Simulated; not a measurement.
LiF (zinc blende, F-43m) at seven volumes, DFT-PBE with PAW potentials, scaled uniformly. One row is withheld.

| V (Å³/atom) | P (GPa) | gap on the k-mesh (eV) |
|---|---|---|
| 9.459 | ? | ? |
| 9.770 | 3.60 | 7.98 |
| 10.082 | 1.65 | 7.81 |
| 10.394 | -0.02 | 7.65 |
| 10.706 | -1.46 | 7.49 |
| 11.018 | -2.69 | 7.35 |
| 11.330 | -3.75 | 7.21 |

Task: Fit the shown pressures and predict the withheld one.

Result: P = (3/2)B₀(x^(7/2) − x^(5/2))[1 + (3/4)(B′ − 4)(x − 1)] with x = (V₀/V)^(2/3). Least squares on the six rows gives V₀ = 10.390 Å³/atom, B₀ = 51.6 GPa, B′ = 4.08. At V = 9.459, x = 1.0646 and P = 5.87 GPa. The run itself gave 5.89 GPa.

Task: Do the same for the gap.

Result: A parabola in y = ln(V/V₀) gives E_g = 7.65 + (-5.3)y + (2)y² eV; at y = -0.0939 that is 8.16 eV. The run gave 8.17 eV.

The start of the workflow was typed in or built on a structure type; neither database checked (COD, Materials Project) lists it. It is not the phase usual at ambient conditions (space group No. 225). The cell was relaxed with PBE under the symmetry of its start; whether a distortion lowers the energy is not shown.

Potentials: the later of the program's two PAW sets.
